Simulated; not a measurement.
# Property card for two-dimensional In2OS2

In₂OS₂:
```
CELL_PARAMETERS angstrom
      3.70673     0.00000     0.00000
     -1.85336     3.21012     0.00000
      0.00000     0.00000    38.00000
ATOMIC_POSITIONS crystal
  S  0.33333 0.66667 0.42086
  In 0.66667 0.33333 0.45442
  S  0.66667 0.33333 0.51733
  In 0.00000 0.00000 0.56172
  O  0.33333 0.66667 0.57914
```
Free-standing layer in the xy plane with vacuum along z and no interaction between images.

Method: the unnamed program at the PBE level (PAW). Lattice and atoms are relaxed at this level; other levels are named.

Structure:

| Item | Value |
|---|---|
| In-plane lattice | a = 3.707 Å |
| Distance between the outermost nuclei | 6.01 Å |

Electronic structure:

| Item | Value |
|---|---|
| Band gap | 0.54 eV (direct) |
| Valence-band maximum | at Γ |
| Conduction-band minimum | at Γ |
| Ionisation potential (Kohn–Sham) | 6.35 from the upper, 5.49 eV from the lower vacuum level |
| Electron affinity (Kohn–Sham) | 5.82 from the upper, 4.96 eV from the lower vacuum level |
| Electron effective mass, in the valley at Γ | 0.20 mₑ |
| Hole effective mass, in the valley at Γ | band 1: 5.1 mₑ; band 2: 0.28 mₑ |
| Step of the vacuum level across the layer | 0.86 eV |

Space group P3m1 (polar In2Se3 (zinc-blende-like, planes S-In-S-In-O)-type). The layer was typed in or built on a layer type; whether it exists free-standing was not checked. The PBE relaxation kept the symmetry of its start; its stability against distortions is not shown here. Spin–orbit coupling is left out wherever it is not named.

Potentials: the later of the program's two PAW sets.
